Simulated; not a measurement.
Relaxed-ion elastic tensor of CdTe (rock salt, Fm-3m) in GPa (Voigt order), PBEsol (plane waves, PAW); density 7.39 g/cm³, 26.96 Å³ per atom.

```
 103  33.3  33.3   0.0   0.0   0.0
33.3   103  33.3   0.0   0.0   0.0
33.3  33.3   103   0.0   0.0   0.0
 0.0   0.0   0.0  17.0   0.0   0.0
 0.0   0.0   0.0   0.0  17.0   0.0
 0.0   0.0   0.0   0.0   0.0  17.0
```

Task: Is the crystal mechanically stable?

Result: Yes: the smallest eigenvalue of C is 17.0 GPa.

Task: Work out the Voigt, Reuss and Hill averages.

Result: K_V = 56.4, K_R = 56.4, K_H = 56.4; G_V = 24.1, G_R = 21.3, G_H = 22.7 GPa.

Task: Give Young's modulus, Poisson's ratio, Pugh's ratio and the universal anisotropy index.

Result: E = 9KG/(3K + G) = 60.0 GPa; ν = 0.32; K/G = 2.48 (ductile by the Pugh limit of 1.75); A_U = 5G_V/G_R + K_V/K_R − 6 = 0.64.

Task: Estimate the sound speeds and the Debye temperature.

Result: v_l = √((K + 4G/3)/ρ) = 3420 m/s, v_t = √(G/ρ) = 1750 m/s, mean 1960 m/s; Θ = (h/k)(3n/4πV)^(1/3) v_m = 195 K.

Task: Give the Zener ratio and Young's modulus along [100], [110] and [111].

Result: A = 2C44/(C11 − C12) = 0.49; 1/E = S11 − 2(S11 − S12 − S44/2)Γ with Γ = 0, 1/4, 1/3 gives 86.3, 52.4, 46.3 GPa.

Task: Solve the Christoffel equation for the three sound speeds along [100], [110], [111].

Result: Eigenvalues of C_ijkl n_j n_l equal ρv². In km/s, slowest first: [100] 1.52, 1.52, 3.73; [110] 1.52, 2.17, 3.39; [111] 1.97, 1.97, 3.27.

This is a known high-pressure phase of the composition, computed here at zero pressure and temperature. The PBEsol relaxation kept the symmetry of its start; of distortions, only those at the zone centre were tested. As this level gives no gap, shear constants depend on the k-mesh and smearing (Fermi–Dirac, 0.1 eV here). Spin–orbit coupling is left out wherever it is not named.

Potentials: the later of the program's two PAW sets.
